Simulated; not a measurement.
MgF2:
Space group P4₂/mnm (No. 136); a = 4.6383 Å, b = 4.6383 Å, c = 3.0624 Å, α = 90.00°, β = 90.00°, γ = 90.00°

```json
[
 {"atom": "Mg", "site": "2a", "symmetry": "m.mm", "x": "0.0000", "y": "0.0000", "z": "0.0000"},
 {"atom": "F", "site": "4f", "symmetry": "m.2m", "x": "0.3034", "y": "0.3034", "z": "0.0000"}
]
```

Relaxed at zero pressure with DFT-PBEsol with PAW potentials.

Q: The volume is lowered by 6 % and shape and atoms relax at that volume. What pressure results, and how do the axes share the change?

A: 7.0 GPa; a -2.2 %, b -2.2 %, c -1.7 %; the energy rises by 14 meV/atom.

Q: The gap sampled on the k-mesh is 6.89 eV before. And after?

A: 7.31 eV.

Q: Give the new structure.

A: 
Space group P4₂/mnm (No. 136); a = b = 4.537 Å, c = 3.009 Å, α = β = γ = 90.00°

```tsv
atom	site	symmetry	x	y	z
Mg	2a	m.mm	0.0000	0.0000	0.0000
F	4f	m.2m	0.3024	0.3024	0.0000
```

The phase is kept; no other phase was compared at this pressure.

Space group P4_2/mnm (rutile). Symmetry was held in the PBEsol relaxation.

Potentials: the later of the program's two PAW sets.
